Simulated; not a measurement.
Ge4Ir:
```cif
data_Ge12Ir3
_chemical_formula_sum 'Ge12 Ir3'
_space_group_name_H-M_alt 'P 1'
_space_group_IT_number 1
_cell_length_a 6.23335
_cell_length_b 6.23335
_cell_length_c 7.80662
_cell_angle_alpha 90.000
_cell_angle_beta 90.000
_cell_angle_gamma 120.000
loop_
_space_group_symop_operation_xyz
  'x, y, z'
loop_
_atom_site_label
_atom_site_type_symbol
_atom_site_fract_x
_atom_site_fract_y
_atom_site_fract_z
_atom_site_occupancy
Ge1 Ge 0.00000 0.61532 0.66667 1
Ge2 Ge 0.38468 0.38468 0.00000 1
Ge3 Ge 0.61532 0.00000 0.33333 1
Ge4 Ge 0.00000 0.07353 0.66667 1
Ge5 Ge 0.92647 0.92647 0.00000 1
Ge6 Ge 0.07353 0.00000 0.33333 1
Ge7 Ge 0.78061 0.26181 0.88345 1
Ge8 Ge 0.73819 0.51880 0.21678 1
Ge9 Ge 0.48120 0.21939 0.55012 1
Ge10 Ge 0.26181 0.78061 0.11655 1
Ge11 Ge 0.51880 0.73819 0.78322 1
Ge12 Ge 0.21939 0.48120 0.44988 1
Ir1 Ir 0.68268 0.68268 0.50000 1
Ir2 Ir 0.31732 0.00000 0.83333 1
Ir3 Ir 0.00000 0.31732 0.16667 1
```

Relaxed with r²SCAN.

### Question
Tabulate the valence density and the electron localisation function along the shortest Ge–Ir contact (2.53 Å), r²SCAN (plane waves, PAW).

### Answer


| distance from Ge (Å) | density (e/Å³) | ELF |
|---|---|---|
| 0.25 | 27.12 | 0.01 |
| 0.38 | 11.66 | 0.04 |
| 0.51 | 4.32 | 0.13 |
| 0.63 | 1.77 | 0.28 |
| 0.76 | 0.96 | 0.41 |
| 0.89 | 0.66 | 0.48 |
| 1.01 | 0.55 | 0.55 |
| 1.14 | 0.51 | 0.56 |
| 1.27 | 0.52 | 0.47 |
| 1.39 | 0.60 | 0.34 |
| 1.52 | 0.81 | 0.29 |
| 1.65 | 1.31 | 0.35 |
| 1.77 | 2.41 | 0.48 |
| 1.90 | 4.17 | 0.60 |
| 2.02 | 6.25 | 0.65 |
| 2.15 | 7.98 | 0.62 |
| 2.28 | 8.83 | 0.50 |

The density is the valence pseudo-density with augmentation charge, so density and ELF within about 1 Å of a nucleus are not all-electron values.

Space group P3_121. The first step of the workflow began from a Materials Project structure, measured or hypothetical; the Crystallography Open Database copy checked does not list it. Whether it is the stable phase at ambient conditions was not checked. Symmetry was held in the r²SCAN relaxation; its stability against distortions is not shown here. No spin polarisation was allowed. Scalar-relativistic: spin–orbit coupling is off unless named, which matters more the heavier the elements.

Potentials: the later of the program's two PAW sets.
